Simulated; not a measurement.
Given:

AlN:
```cif
data_AlN
_chemical_formula_sum 'Al1 N1'
_space_group_name_H-M_alt 'P 1'
_space_group_IT_number 1
_cell_length_a 2.87831
_cell_length_b 2.87831
_cell_length_c 2.87831
_cell_angle_alpha 60.000
_cell_angle_beta 60.000
_cell_angle_gamma 60.000
loop_
_space_group_symop_operation_xyz
  'x, y, z'
loop_
_atom_site_label
_atom_site_type_symbol
_atom_site_fract_x
_atom_site_fract_y
_atom_site_fract_z
_atom_site_occupancy
Al1 Al 0.00000 0.00000 0.00000 1
N1 N 0.50000 0.50000 0.50000 1
```

This is the PBE-relaxed structure.

Question: All from plane-wave PAW PBE, unless another level is named. Give the electronic dielectric constant ε∞ (DFPT).

Answer: 5.19.

Question: What about the static dielectric constant ε0 (ions relaxed, cell fixed)?

Answer: 19.8.

Question: Give the Bader charges.

Answer: Al +2.49, N -2.49 e.

Question: Next, the Born charges (a third of the trace)?

Answer: Al +2.99, N -2.99 e.

Space group Fm-3m (rock salt). This is a known high-pressure phase of the composition, computed here at zero pressure and temperature. The PBE relaxation kept the symmetry of its start; phonons on a q-mesh show no instability.

Potentials: the later of the program's two PAW sets.
